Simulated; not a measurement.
Q: ZrH2 in space group I4/mmm (No. 139; Zr on 2a, H on 4d) is relaxed with DFT-PBE with PAW potentials. What lattice parameters of the conventional cell result?

A: a = 3.535 Å, c = 4.417 Å.

Q: Is it a metal or does it have a gap at this level?

A: No gap at this level.

The workflow started from a Materials Project entry (that database holds measured and hypothetical structures alike); the Crystallography Open Database files this formula in space group No. 139, but the cells were not matched. Whether it is the stable phase at ambient conditions was not checked. The PBE relaxation kept the symmetry of its start; its stability against distortions is not shown here. No spin polarisation was allowed. Scalar-relativistic: spin–orbit coupling is off unless named, which matters more the heavier the elements.

Potentials: the later of the program's two PAW sets.
